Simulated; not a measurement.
Method: DFT PBE, scalar-relativistic, plane waves, PAW. Cutoff 420 eV, Γ-centred meshes of about 0.25 Å⁻¹ or finer for metals and 0.3 Å⁻¹ for insulators (2π included), Gaussian smearing. Collinear spin where magnetic atoms keep a moment.

Structures of ZrCoF₆, relaxed with PBE:

A. (ferromagnetic moments up to 2.8 μB)

```cif
data_structure
_symmetry_space_group_name_H-M 'F-43m'
_symmetry_Int_Tables_number 216
_cell_length_a 7.8277
_cell_length_b 7.8277
_cell_length_c 7.8277
_cell_angle_alpha 90.000
_cell_angle_beta 90.000
_cell_angle_gamma 90.000
_cell_volume 479.62
loop_
_atom_site_label
_atom_site_type_symbol
_atom_site_symmetry_multiplicity
_atom_site_Wyckoff_symbol
_atom_site_fract_x
_atom_site_fract_y
_atom_site_fract_z
_atom_site_occupancy
Zr1 Zr 4 a 0.00000 0.00000 0.00000 1
Co1 Co 4 d 0.25000 0.25000 0.75000 1
F1 F 24 f 0.25529 0.00000 0.00000 1
```

B. (ferromagnetic moments up to 2.5 μB)

```cif
data_structure
_symmetry_space_group_name_H-M 'R-3m:H'
_symmetry_Int_Tables_number 166
_cell_length_a 6.4687
_cell_length_b 6.4687
_cell_length_c 7.1992
_cell_angle_alpha 90.000
_cell_angle_beta 90.000
_cell_angle_gamma 120.000
_cell_volume 260.88
loop_
_atom_site_label
_atom_site_type_symbol
_atom_site_symmetry_multiplicity
_atom_site_Wyckoff_symbol
_atom_site_fract_x
_atom_site_fract_y
_atom_site_fract_z
_atom_site_occupancy
Zr1 Zr 3 b 0.00000 0.00000 0.50000 1
Co1 Co 3 a 0.00000 0.00000 0.00000 1
F1 F 18 h 0.20215 0.40430 0.48339 1
```

With PBE the energies per atom relative to A are: B −22 meV.

Problem. Does r2SCAN, as single points on these cells at 500 eV, keep the order?

Solution. The order stays B < A.

```tsv
cell	group	coarse PBE screen (meV/atom, to 10)	PBE, fine mesh (meV/atom)	r2SCAN at the PBE cell (meV/atom)	r2SCAN pressure (GPa)	gap PBE (eV)	gap r2SCAN (eV)
A	F-43m	0	0	0	-3.3	0.63	1.62
B	R-3m	20	-22	-140	-5.0	0.00	0.52
```

Energies count from A, gaps are read on the mesh, and pressure is positive in compression.

The k mesh leaves some 4 meV/atom of noise in the energy of each metallic cell. Kohn–Sham gaps at this level usually fall short of measured ones. No Hubbard U is applied to the open shell of Co. In such compounds a missing gap is often an artefact of a semilocal functional without U, since the open shell pins the Fermi level. Cells relaxed within their symmetry can be saddle points.

Wall-clock times with 8 atoms in the input, where recorded: PBE cell relaxation (2 runs), 54 s to 2.9 min each; r2SCAN single point (2 runs), 2.1 to 5.7 min each. They ran on one thread of Intel Xeon 6975P-C (Granite Rapids). Launch command: `dft run input.yaml --threads 1 --pin off --max-ram 2560MiB --backend cpu --events-out ev --progress --plain --runs-dir out`. This isn't a like-for-like benchmark. The hosts were shared with other jobs. The program was a development build.
